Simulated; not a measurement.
## MgCd₂Se₃ and its competing phases

Level of theory: DFT PBE, scalar-relativistic, plane waves, PAW. All cells share a 420 eV cutoff and Γ-centred k meshes spaced at most about 0.3 Å⁻¹ (2π included). No spin polarisation.

Energies over the elements count from the elements' standard structures at the same level, with no fitted energy shifts.

These are static total energies at zero pressure. The reference form of Se is held partly by dispersion forces, which this level lacks.

The competitors are the elements and 11 reference phases of this chemical system (from databases or known types, among them CdSe, CdSe2, Mg2Cd, Mg3Cd, Mg5Cd, MgCd, MgCd2, MgCd3), relaxed at the same level; other known phases may be missing.

The candidate was reached from: Mg and Cd ordered on rock salt sites.

```
CELL_PARAMETERS angstrom
4.00720 0.00000 0.00000
-2.00360 3.47033 0.00000
0.00000 0.00000 9.81262
ATOMIC_POSITIONS crystal
Mg 0.00000 0.00000 0.50000
Cd 0.33333 0.66667 0.17043
Cd 0.66667 0.33333 0.82957
Se 0.66667 0.33333 0.34237
Se 0.33333 0.66667 0.65763
Se 0.00000 0.00000 0.00000
```

The lowest competing mixture at this composition:

```tsv
phase	space group	source	share of atoms	ΔE_f (eV/atom)
CdSe	F-43m (No. 216)	Materials Project	0.6667	-0.633
MgSe	P6_3mc (No. 186)	Materials Project	0.3333	-1.261
```

Problem. What are the hull's energy here, the candidate's formation energy and its margin?

Solution. The hull lies at -0.842 eV/atom, the weighted sum of the last column. The candidate has -0.725 eV/atom, which is 117 meV/atom above it. The candidate matches no cell in the subsets of the Crystallography Open Database and the Materials Project at hand. It is metastable at best. Whether it is a true minimum wasn't tested by phonons.
